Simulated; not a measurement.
GaNi$_{3}$C:
```yaml
crystal:
  lattice:
    - [3.78349, 0.00000, 0.00000]
    - [0.00000, 3.78349, 0.00000]
    - [0.00000, 0.00000, 3.78349]
  atoms:
    - { symbol: Ga, position: [0.00000, 0.00000, 0.00000] }
    - { symbol: C, position: [0.50000, 0.50000, 0.50000] }
    - { symbol: Ni, position: [0.00000, 0.50000, 0.50000] }
    - { symbol: Ni, position: [0.50000, 0.50000, 0.00000] }
    - { symbol: Ni, position: [0.50000, 0.00000, 0.50000] }
```

Relaxed with PBE. Special points in fractions of this cell's reciprocal vectors: Γ (0.000, 0.000, 0.000); X (0.000, 0.500, 0.000); M (0.500, 0.500, 0.000); R (0.500, 0.500, 0.500).

Question: List the band energies nearest the Fermi level at these points for PBE (plane waves, PAW).

Answer: In eV from the Fermi level; about four levels below and three above (degenerate sets whole), none deeper than 8.9 eV; points with the same levels are listed once.

| k | below | above |
|---|---|---|
| Γ | -0.91 -0.91 -0.91 -0.66 | 1.64 2.95 2.95 2.95 |
| X | -1.22 -0.90 -0.01 -0.01 | 1.66 2.63 3.67 3.67 |
| M | -1.26 -0.99 -0.41 -0.41 | 1.13 4.54 4.54 |
| R | -1.29 -1.29 -0.86 -0.86 -0.86 | 0.72 1.11 1.11 1.11 |

Space group Pm-3m (anti-perovskite). A made-up cell: these elements were put on the sites of a structure type; the Crystallography Open Database copy checked does not list it. Whether it is the stable phase at ambient conditions was not checked. The PBE relaxation kept the symmetry of its start; its stability against distortions is not shown here. The workflow began spin-polarised and lost its moments. Spin–orbit coupling is left out wherever it is not named.

Potentials: the earlier of the program's two PAW sets.
